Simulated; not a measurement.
NbO:
```cif
data_Nb3O3
_chemical_formula_sum 'Nb3 O3'
_space_group_name_H-M_alt 'P 1'
_space_group_IT_number 1
_cell_length_a 4.23355
_cell_length_b 4.23355
_cell_length_c 4.23355
_cell_angle_alpha 90.000
_cell_angle_beta 90.000
_cell_angle_gamma 90.000
loop_
_space_group_symop_operation_xyz
  'x, y, z'
loop_
_atom_site_label
_atom_site_type_symbol
_atom_site_fract_x
_atom_site_fract_y
_atom_site_fract_z
_atom_site_occupancy
Nb1 Nb 0.50000 0.00000 0.50000 1
Nb2 Nb 0.00000 0.50000 0.50000 1
Nb3 Nb 0.50000 0.50000 0.00000 1
O1 O 0.00000 0.50000 0.00000 1
O2 O 0.50000 0.00000 0.00000 1
O3 O 0.00000 0.00000 0.50000 1
```

Relaxed with PBE.

Problem. Which orbitals make up the states near the Fermi level in plane-wave PAW PBE?

Solution. Within 0.5 eV of the Fermi level: Nb 4d 87 %, O 2p 7 %. Projections are on Löwdin-orthogonalised atomic valence shells; empty p or d shells of many metals are not among them.

Problem. Tabulate the density of states.

Solution. States/eV per cell of 6 atoms, in 0.25 eV bins, energy from the Fermi level.

| E (eV) | total | Nb 4d | O 2p | Nb 5s |
|---|---|---|---|---|
| -7.85 | 6.49 | 1.64 | 4.43 | 0.26 |
| -7.60 | 5.10 | 1.23 | 3.57 | 0.16 |
| -7.35 | 4.78 | 1.08 | 3.42 | 0.12 |
| -7.10 | 4.70 | 0.97 | 3.46 | 0.09 |
| -6.85 | 4.92 | 0.93 | 3.71 | 0.08 |
| -6.60 | 6.57 | 1.17 | 5.07 | 0.07 |
| -6.35 | 3.96 | 0.53 | 3.19 | 0.05 |
| -6.10 | 3.67 | 0.47 | 3.00 | 0.04 |
| -5.85 | 4.05 | 0.47 | 3.40 | 0.03 |
| -5.60 | 3.65 | 0.44 | 3.08 | 0.03 |
| -5.35 | 3.21 | 0.46 | 2.67 | 0.03 |
| -5.10 | 2.18 | 0.26 | 1.86 | 0.03 |
| -4.85 | 4.30 | 0.33 | 3.86 | 0.05 |
| -4.60 | 3.39 | 0.39 | 2.86 | 0.09 |
| -4.35 | 1.53 | 0.33 | 1.05 | 0.12 |
| -4.10 | 0.61 | 0.42 | 0.02 | 0.15 |
| -3.85 | 0.89 | 0.62 | 0.02 | 0.22 |
| -3.60 | 1.07 | 0.76 | 0.02 | 0.24 |
| -3.35 | 1.45 | 1.17 | 0.04 | 0.21 |
| -3.10 | 2.09 | 1.81 | 0.07 | 0.18 |
| -2.85 | 2.56 | 2.27 | 0.11 | 0.14 |
| -2.60 | 2.63 | 2.35 | 0.13 | 0.10 |
| -2.35 | 2.11 | 1.89 | 0.12 | 0.06 |
| -2.10 | 2.34 | 2.05 | 0.15 | 0.09 |
| -1.85 | 3.15 | 2.74 | 0.21 | 0.13 |
| -1.60 | 2.81 | 2.47 | 0.22 | 0.07 |
| -1.35 | 4.01 | 3.42 | 0.28 | 0.21 |
| -1.10 | 3.63 | 3.06 | 0.21 | 0.24 |
| -0.85 | 0.96 | 0.78 | 0.05 | 0.09 |
| -0.60 | 0.71 | 0.57 | 0.03 | 0.07 |
| -0.35 | 1.87 | 1.62 | 0.08 | 0.10 |
| -0.10 | 2.31 | 2.02 | 0.11 | 0.10 |
| 0.15 | 2.71 | 2.39 | 0.17 | 0.08 |
| 0.40 | 3.53 | 3.00 | 0.39 | 0.06 |
| 0.65 | 5.46 | 4.58 | 0.72 | 0.06 |
| 0.90 | 5.17 | 4.32 | 0.68 | 0.06 |
| 1.15 | 4.38 | 3.58 | 0.61 | 0.07 |
| 1.40 | 4.07 | 3.39 | 0.52 | 0.03 |
| 1.65 | 4.58 | 3.97 | 0.42 | 0.02 |
| 1.90 | 4.73 | 4.07 | 0.54 | 0.01 |
| 2.15 | 3.37 | 2.92 | 0.35 | 0.02 |
| 2.40 | 3.74 | 3.37 | 0.18 | 0.04 |
| 2.65 | 4.28 | 3.78 | 0.20 | 0.05 |
| 2.90 | 4.71 | 3.98 | 0.26 | 0.09 |
| 3.15 | 4.09 | 3.22 | 0.30 | 0.17 |
| 3.40 | 5.05 | 3.92 | 0.42 | 0.23 |
| 3.65 | 4.80 | 3.68 | 0.45 | 0.27 |
| 3.90 | 4.42 | 3.19 | 0.49 | 0.33 |
| 4.15 | 3.96 | 2.46 | 0.59 | 0.48 |
| 4.40 | 2.78 | 1.55 | 0.42 | 0.44 |
| 4.65 | 2.14 | 1.14 | 0.35 | 0.36 |

Space group Pm-3m. The first step of the workflow began from a Materials Project structure, measured or hypothetical; the Crystallography Open Database files this formula in space group No. 221, but the cells were not matched. Its standing as an ambient phase is unchecked. The cell was relaxed with PBE under the symmetry of its start; its stability against distortions is not shown here. The run is not spin-polarised. With an odd number of electrons in the cell and no spin polarisation, the count alone makes it a metal. Scalar-relativistic: spin–orbit coupling is off unless named, which matters more the heavier the elements.

Potentials: the later of the program's two PAW sets.
